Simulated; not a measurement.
The cell whose phonons are given is a generated cell of Hf: the first start was made by placing the elements on the sites of a structure type, and the end was not matched to a known phase here, so it may be hypothetical. Known forms of Hf include space group No. 194.

Phonons of a relaxed structure of Hf by density-functional perturbation theory (low response-accuracy setting, no LO–TO term) at Γ and zone-boundary points with q components 0 or ½ of the primitive reciprocal vectors. The numbers are results of r2SCAN (plane waves to 500 eV, PAW, scalar-relativistic), not measurements. Γ-centred k-mesh 14×14×14, Fermi–Dirac smearing 0.05 eV. The values are rounded to 5 cm⁻¹; in metals and narrow-gap cells they move by 10 % and more with mesh and smearing.

```
Hf
1.0
    0.00000     2.23900     2.23900
    2.23900     0.00000     2.23900
    2.23900     2.23900     0.00000
Hf
1
Cartesian
  0.00000   0.00000   0.00000
```

Space group Fm-3m (No. 225), fcc (Cu type).

| q | wavenumbers (cm⁻¹; i marks imaginary) |
|---|---|
| Γ | 0 (×3) |
| L (½, 0, 0) | 65 (×2), 65 (a doublet and a single mode, equal only by rounding) |
| X (½, ½, 0) | 95 (×2), 115 |

No instability shows at these points (nothing beyond 15i cm⁻¹, the threshold used here). Other wavevectors were not sampled, so this does not prove stability.

No spin polarisation in the result.
